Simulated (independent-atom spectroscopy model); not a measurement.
**Electron backscattering and penetration of K₂Ag₂GeSe₄**

Material: K₂Ag₂GeSe₄, density 4.299 g/cm³ (from a DFT-relaxed cell). Monte Carlo simulation with 6000 electron tracks, free-atom Dirac elastic cross sections and the Joy-Luo stopping power; no straggling, secondaries or channelling.

Beam tilt 60° from the normal.

```
beam (keV)  backscatter coefficient  mean exit energy / beam energy  depth holding 99 % of tracks (nm)  median deposition depth (nm)  radius holding 90 % of exits (nm)
         2                     0.50                            0.74                                 56                            13                                 35
        10                     0.53                            0.78                                650                           160                                390
        30                     0.54                            0.80                               3900                          1000                               2300
```

Run: 1.1 s of CPU time on 1 thread of Intel(R) Xeon(R) Processor @ 2.60GHz (shared host), peak memory 0.87 GiB.
